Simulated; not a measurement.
Formation energies at 0 K from plane-wave PAW PBEsol, against the elements in the same set-up, with no fitted corrections:

```csv
phase,ΔH_f (eV/atom)
"ScAg, CsCl type",-0.310
"ScAg3, Cu3Au type",-0.108
"ScAg4, I4/m (Ag on 8h, Sc on 2a)",-0.239
```

### Question
Is ScAg4, I4/m (Ag on 8h, Sc on 2a) stable against these phases and the elements?

### Answer
The lowest competing mixture is 0.60 Ag + 0.40 ScAg (fractions of atoms) at -0.124 eV/atom, so it lies 115 meV/atom below it and is stable within this set. The full set behind this holds at least three quarters of the ordered compounds of these elements in the selection from the Crystallography Open Database that was checked; others could change the result.

Typed or built starts, not in the databases checked: ScAg3, Cu3Au type. Standing as an ambient phase not checked: ScAg4, I4/m (Ag on 8h, Sc on 2a); ScAg, CsCl type. All cells were relaxed under the symmetry of their starts (and spin orders); stability against distortions was not tested throughout. Rows with no word on spin ran without spin polarisation. Spin–orbit coupling is left out wherever it is not named.

Potentials: the later of the program's two PAW sets.

Formation energies count from the lowest solids of the elements computed at the same level, not from gases.
